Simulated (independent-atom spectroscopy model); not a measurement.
# X-ray fluorescence of DyIn₃

Material: DyIn₃, density 8.585 g/cm³ (from a DFT-relaxed cell). Simulated primary fluorescence of a thick homogeneous sample (Sherman equation, xraylib cascade cross sections); no secondary enhancement or detector response. Only a fixed set of main lines is modelled (Kα, Kβ; from Sc Lℓ, Lη, Lα, Lβ1-4,6,15, Lγ1-3; from Gd Mα and Mβ, which are rough), and Siegbahn partners within 80 eV are merged at their weighted mean. Lines under 1 keV or 0.3 % are left out.

Input settings:

```yaml
task: "xrf"
elements: ["Dy", "In"]
counts: [1, 3]
density: 8.585   # g/cm^3
photon_energy: 40.0   # keV
incidence_angle: 30   # deg
take_off_angle: 60   # deg
```

Conditions: 40 keV photons, incidence 30°, take-off 60° from the surface.

| energy (keV) | assignment | relative intensity | depth (μm) |
| --- | --- | --- | --- |
| 3.286 | In Lα1,2 | 0.53 | 1.4 |
| 24.002 | In Kα2 | 52.8 | 23 |
| 24.210 | In Kα1 | 100.0 | 23 |
| 27.263 | In Kβ1,3 | 31.3 | 26 |
| 27.863 | In Kβ2 | 5.8 | 26 |

The depth is the 1/e sampling depth of each line in this geometry.

No peak is listed for Dy: its lines are not excited, lie outside the range or fall under the cut.
